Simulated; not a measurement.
**Question.** Ga2Pt (fluorite or antifluorite type, space group No. 225) is relaxed with DFT-r²SCAN with PAW potentials. What lattice parameters of the conventional cell result?

**Answer.** a = 5.933 Å.

Space group Fm-3m (fluorite or antifluorite type). The first step of the workflow began from a Materials Project structure, measured or hypothetical; the Crystallography Open Database files this formula in space group No. 225, but the cells were not matched. Its standing as an ambient phase is unchecked. The cell was relaxed with r²SCAN under the symmetry of its start; its stability against distortions is not shown here. No spin polarisation was allowed. Scalar-relativistic: spin–orbit coupling is off unless named, which matters more the heavier the elements.

Potentials: the later of the program's two PAW sets.
